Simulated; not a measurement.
YSc₃: course of a relaxation

Theory: DFT PBEsol, scalar-relativistic, plane waves, PAW. (420 eV cutoff, 8×8×8 k-mesh, Gaussian smearing of 0.10 eV, no spin polarisation)

What was changed in YIn3: In → Sc on all its sites, cell and atoms relaxed.

Command:

```bash
dft run input.yaml --threads 1 --pin off --max-ram 2560MiB --backend cpu --events-out ev --progress --plain --runs-dir out
```

Input:

```yaml
crystal:
  lattice:
    - [4.9884904654, 0.0, 0.0]
    - [0.0, 4.9884904654, 0.0]
    - [0.0, 0.0, 4.9884904654]
  atoms:
    - { symbol: "Y", position: [0.0, 0.0, 0.0] }
    - { symbol: Sc, position: [0.0, 0.5, 0.5] }
    - { symbol: Sc, position: [0.5, 0.0, 0.5] }
    - { symbol: Sc, position: [0.5, 0.5, 0.0] }
basis:
  ecutwfc: 420
kpoints:
  mp_grid: { grid: [8, 8, 8] }
hamiltonian:
  xc: pbesol
scf:
  occupations: { method: gaussian, width: 0.1 }
output:
  forces: true
  stress: true
  eigenvalues: true
relax:
  adjacent_minimum: "off"
  f_tol: 0.01
  max_steps: 60
  cell: { stress_tol: 0.1 }
```

F is the free energy. Steps run on the plane waves of an earlier cell, but the last one, and at times one on the way, on a freshly chosen basis, so a repeated geometry can differ a little in energy.

Steps:

```
step F − F(1) (eV) largest force component (eV/Å) V (Å³/atom) P (GPa)
   1         0.0000                           0.000       31.035    -7.30
   2        -0.5580                           0.000       26.714    -2.47
   3        -0.6003                           0.000       24.947     0.72
   4        -0.6034                           0.000       25.325    -0.04
   5        -0.6024                           0.000       25.325    -0.05
```

Relaxed structure:

```xyz
4
Lattice="4.6616 0.0000 0.0000 0.0000 4.6616 0.0000 0.0000 0.0000 4.6616" Properties=species:S:1:pos:R:3 pbc="T T T"
Y     0.0000    0.0000    0.0000
Sc    0.0000    2.3308    2.3308
Sc    2.3308    0.0000    2.3308
Sc    2.3308    2.3308    0.0000
```

The structure is cubic, space group Pm-3m (No. 221). The conventional cell has a = 4.662 Å, b = 4.662 Å, c = 4.662 Å, α = 90.00°, β = 90.00°, γ = 90.00°. Around Y (site symmetry m-3m) lie 12 Sc at 3.30 Å. Around Sc (site symmetry 4/mmm) lie 4 Y at 3.30 Å and 8 Sc at 3.30 Å.

The run converged. Time: 30 s on 1 thread of Arm Neoverse V2 (shared host), peak memory 0.43 GiB.